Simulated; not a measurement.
ZnO:
```
ZnO
1.0
    0.00000     2.16491     2.16491
    2.16491     0.00000     2.16491
    2.16491     2.16491     0.00000
O Zn
1 1
Cartesian
  0.00000   0.00000   0.00000
  2.16491   2.16491   2.16491
```

x, y and z are the axes in which the lattice vectors are written.

Task: Give the high-frequency dielectric tensor and the Born effective charge tensors of the independent atoms from DFPT, plane-wave PAW PBE.

Result: 
ε∞:
```
5.56  0.00  0.00
0.00  5.56  0.00
0.00  0.00  5.56
```
Z* of atom 1 (O), rows: field, columns: displacement, in e:
```
-2.44   0.00   0.00
 0.00  -2.44   0.00
 0.00   0.00  -2.44
```
Z* of atom 2 (Zn), rows: field, columns: displacement, in e:
```
2.44  0.00  0.00
0.00  2.44  0.00
0.00  0.00  2.44
```

Static charges for comparison (Bader): O1 -1.26, Zn2 +1.26 e. Born charges measure polarisation by displacement and can exceed these by far.

Space group Fm-3m (rock salt). This is a known high-pressure phase of the composition, computed here at zero pressure and temperature. The cell was relaxed with PBE under the symmetry of its start; phonons on a q-mesh show no instability. The volume moved by 21 % from the start of the relaxation.

Potentials: the later of the program's two PAW sets.
